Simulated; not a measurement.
V3O5:
```yaml
crystal:
  lattice:
    - [5.01590, 2.48583, 0.00000]
    - [-5.01590, 2.48583, 0.00000]
    - [-2.64939, 0.00000, 6.48332]
  atoms:
    - { symbol: V, position: [0.13422, 0.87510, 0.72047] }
    - { symbol: V, position: [0.86578, 0.12490, 0.27953] }
    - { symbol: V, position: [0.87510, 0.13422, 0.77953] }
    - { symbol: V, position: [0.12490, 0.86578, 0.22047] }
    - { symbol: V, position: [0.50000, 0.50000, 0.50000] }
    - { symbol: V, position: [0.50000, 0.50000, 0.00000] }
    - { symbol: O, position: [0.54440, 0.15744, 0.66265] }
    - { symbol: O, position: [0.45560, 0.84256, 0.33735] }
    - { symbol: O, position: [0.15744, 0.54440, 0.83735] }
    - { symbol: O, position: [0.84256, 0.45560, 0.16265] }
    - { symbol: O, position: [0.76048, 0.92226, 0.05569] }
    - { symbol: O, position: [0.23952, 0.07774, 0.94431] }
    - { symbol: O, position: [0.92226, 0.76048, 0.44431] }
    - { symbol: O, position: [0.07774, 0.23952, 0.55569] }
    - { symbol: O, position: [0.69460, 0.69460, 0.75000] }
    - { symbol: O, position: [0.30540, 0.30540, 0.25000] }
```
The run is spin-polarised; directions of the spins, atom by atom: ↑ ↑ ↑ ↑ ↑ ↑ 0 0 0 0 0 0 0 0 0 0.

Relaxed with r²SCAN. Special points in fractions of this cell's reciprocal vectors: Γ (0.000, 0.000, 0.000); C (0.322, 0.322, 0.000); C2 (-0.322, 0.678, 0.000); Y2 (-0.500, 0.500, 0.000); M2 (-0.500, 0.500, 0.500); D (-0.283, 0.717, 0.500); D2 (0.283, 0.283, 0.500); A (0.000, 0.000, 0.500); L2 (0.000, 0.500, 0.500); V2 (0.000, 0.500, 0.000).

### Question
List the band energies nearest the Fermi level at these points for plane-wave PAW r²SCAN.

### Answer
In eV from the Fermi level; about four levels below and three above (degenerate sets whole), none deeper than 8.9 eV; points with the same levels are listed once.

```csv
k,below,above
Γ ↑,-0.32 -0.21 -0.14 -0.08,0.13 0.19 0.30
C ↑,-0.35 -0.26 -0.23 -0.05,0.34 0.34 0.54
Y2 ↑,-0.40 -0.35 -0.15 -0.04,0.09 0.40 0.50
M2 ↑,-0.35 -0.35 -0.18 -0.18,0.26 0.26 0.46 0.46
D ↑,-0.29 -0.29 -0.12 -0.12,0.20 0.20 0.38 0.38
A ↑,-0.36 -0.36 -0.15 -0.15,0.29 0.29 0.43 0.43
L2 ↑,-0.45 -0.37 -0.27 -0.01,0.02 0.17 0.18
V2 ↑,-0.38 -0.30 -0.21 -0.01,0.01 0.32 0.33
Γ ↓,-3.18 -3.10 -3.10 -3.00,1.35 1.62 1.65
C ↓,-3.60 -3.60 -3.53 -3.17,1.12 1.52 1.61
Y2 ↓,-3.55 -3.52 -3.07 -3.06,1.16 1.58 1.70
M2 ↓,-3.69 -3.69 -3.19 -3.19,1.49 1.49 1.69 1.69
D ↓,-3.62 -3.62 -3.28 -3.28,1.16 1.16 1.82 1.82
A ↓,-3.54 -3.54 -3.22 -3.22,1.35 1.35 1.74 1.74
L2 ↓,-3.70 -3.49 -3.40 -3.28,0.93 1.30 1.84
V2 ↓,-3.55 -3.42 -3.38 -3.29,0.85 1.55 1.77
```

Space group C2/c. The workflow started from a Materials Project entry (that database holds measured and hypothetical structures alike); the Crystallography Open Database files this formula in space group No. 15, but the cells were not matched. Its standing as an ambient phase is unchecked. Symmetry was held in the r²SCAN relaxation; its stability against distortions is not shown here. Magnetic state: ferromagnetic, chosen from 3 collinear starts compared on coarse meshes (ties went to the first, and starts can fall back to one state), not a proven ground state. Other orbital occupations within this spin state were not tried. No Hubbard U is applied. The compound may be a true metal, but semilocal functionals without U, or a wrong spin order, can also close a gap.

Potentials: the later of the program's two PAW sets.
